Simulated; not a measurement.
Solids that conduct heat least

The layers that confine heat around a phase-change memory cell, and thermal barrier coatings, want the lowest attainable thermal conductivity. α-quartz SiO2 serves as the reference. High-temperature limit of the Cahill–Pohl model. A layer 10 nm thick carries 2 GW/m².

Where the numbers come from: v_l, v_t, Young's modulus: r²SCAN, elastic tensor, Hill average; volume per atom: r²SCAN, relaxed cell; gap: r²SCAN.

Started from generated or typed cells, with no claim that the phase is known: 4H-AlN; MgS (wurtzite). Runs started from generated or typed cells of the structure named: 4H-SiC; diamond. Of the phases: diamond is metastable against graphite at zero pressure. Over 15 meV/atom above the lowest phase of their formula at hand: MgS (wurtzite) (22 meV/atom, r²SCAN). Spin–orbit coupling is left out unless named; it moves the gap of CdF2 by under 0.05 eV.

The figures follow from the printed values by these rules: κ_min = k_B n^(2/3)(v_l + 2v_t)/2.48 = 0.5567 (v_l + 2v_t)/V^(2/3); drop = flux × thickness/κ_min; relative value = κ_min/κ_min,ref.

4H-SiC has v_l 12.43 km/s, v_t 7.92 km/s, volume per atom 10.33 Å³/atom, Young's modulus 468 GPa, gap 2.60 eV. That gives κ_min = 0.5567 × (12.43 + 2 × 7.92)/10.33^(2/3) = 3.318 W/(m·K); temperature drop: 2 GW/m² × 10 nm/3.318 = 6.0 K; relative κ_min: 3.318/1.464 = 2.27.

α-quartz SiO2, the reference, has v_l 6.07 km/s, v_t 4.09 km/s, volume per atom 12.62 Å³/atom, Young's modulus 95.7 GPa, gap 6.60 eV. That gives κ_min = 0.5567 × (6.07 + 2 × 4.09)/12.62^(2/3) = 1.464 W/(m·K); temperature drop: 2 GW/m² × 10 nm/1.464 = 14 K; relative κ_min: 1.464/1.464 = 1.00.

MgS (wurtzite) has v_l 6.52 km/s, v_t 3.18 km/s, volume per atom 22.68 Å³/atom, Young's modulus 56.2 GPa, gap 4.15 eV. That gives κ_min = 0.5567 × (6.52 + 2 × 3.18)/22.68^(2/3) = 0.895 W/(m·K); temperature drop: 2 GW/m² × 10 nm/0.895 = 22 K; relative κ_min: 0.895/1.464 = 0.61.

CdF2 (fluorite) has v_l 4.99 km/s, v_t 2.32 km/s, volume per atom 13.04 Å³/atom, Young's modulus 93.9 GPa, gap 3.79 eV. By the same steps, κ_min 0.968 W/(m·K), temperature drop 21 K, relative κ_min 0.66.

4H-AlN has v_l 10.90 km/s, v_t 6.38 km/s, volume per atom 10.42 Å³/atom, Young's modulus 329 GPa, gap 4.67 eV. By the same steps, κ_min 2.761 W/(m·K), temperature drop 7.2 K, relative κ_min 1.89.

Diamond has v_l 18.29 km/s, v_t 12.46 km/s, volume per atom 5.64 Å³/atom, Young's modulus 1170 GPa, gap 4.36 eV. By the same steps, κ_min 7.592 W/(m·K), temperature drop 2.6 K, relative κ_min 5.19.

Ranking by relative κ_min, lowest first: MgS (wurtzite) (0.61 ± 0.014), CdF2 (0.66 ± 0.015), α-quartz SiO2 (1.00 ± 0.022), 4H-AlN (1.89 ± 0.042), 4H-SiC (2.27 ± 0.051), diamond (5.19 ± 0.12). The ± follows from allowances picked for this note (v_l 3 %, v_t 3 %, volume per atom 1 %), carried to first order and added in quadrature, each row's own inputs moving alone; ≈ joins neighbours closer than their two ± added in quadrature. On this figure 2 of 5 candidates do clearly better than the reference.

Decision: MgS (wurtzite) comes first by relative κ_min. This holds for the figure and assumptions above, and the caveats below decide whether it survives in a device.

κ_min estimates the floor for disordered forms near or above the Debye temperature; it is no prediction for the crystal, which as a rule conducts more, and far more where bonds are stiff. Only crystals with gaps over 1.2 eV at this level were drawn, so that electrons carry little heat when undoped. Where several phases of a formula are at hand, those over 0.1 eV/atom above the lowest were not drawn (by r²SCAN where it compared them, else by the largest value; a layered or molecular lowest phase counts only with a dispersion term); other phases could lie lower still. Crystals of Pb, Bi, Tl or Hg, those whose gap spin–orbit coupling moves by over 0.3 eV, and those of Te, I or Sb with no such test at hand were not drawn. The rows are a sample and no shortlist: familiar crystals first, some related and some not, whatever their agreement with measurement; tables with many equal figures were not kept. Limits of the draw: no hydrogen; for moduli and speeds, an anisotropy index under 2.5, no layered crystals; no unfamiliar magnets, and cubic perovskites only if shown or known to be stable. As a rule kept out of such tables: 4f compounds, open-shell compounds run without a Hubbard term, cells found unstable in the tests at hand, cells close to a higher symmetry, and runs set to a pressure or over 12 % in volume from the crystal's fullest run.
